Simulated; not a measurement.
A starting guess for Ga$_{2}$O$_{3}$:

```xyz
10
Lattice="6.1235 1.5220 0.0000 -6.1235 1.5220 0.0000 -1.3932 0.0000 5.6442" Properties=species:S:1:pos:R:3 pbc="T T T"
Ga     4.0323     1.5220     3.9821
Ga    -5.4256     1.5220     1.6621
Ga     0.8091     1.5220     4.5939
Ga    -2.2024     1.5220     1.0503
O      2.6927     1.5220     5.2858
O     -4.0859     1.5220     0.3584
O      3.5629     1.5220     2.2069
O     -4.9561     1.5220     3.4373
O     -1.0994     1.5220     4.2704
O     -0.2938     1.5220     1.3738
```

Problem. What pressure and largest force component does the unnamed program at the PBEsol level (PAW) find here?

Solution. 0.9 GPa and 0.06 eV/Å.

Problem. Cell and atoms are relaxed under the start's symmetry. What changes?

Solution. The volume grows by 0.3 % and the energy changes by 0 meV/atom; space group C2/m. Structure at the end of this first relaxation, on an 8×8×4 k-mesh:
```xyz
10
Lattice="6.1374 1.5237 0.0096 -6.1374 1.5237 -0.0096 -1.3875 0.0000 5.6425" Properties=species:S:1:pos:R:3 pbc="T T T"
Ga     4.0485     1.5237     3.9840
Ga    -5.4361     1.5237     1.6585
Ga     0.8187     1.5237     4.5985
Ga    -2.2062     1.5237     1.0439
O      2.7107     1.5237     5.2949
O     -4.0982     1.5237     0.3476
O      3.5670     1.5237     2.2094
O     -4.9545     1.5237     3.4330
O     -1.0950     1.5237     4.2654
O     -0.2925     1.5237     1.3771
```

Symmetry was held in the PBEsol (later HSE06) relaxation.

Potentials: the later of the program's two PAW sets.
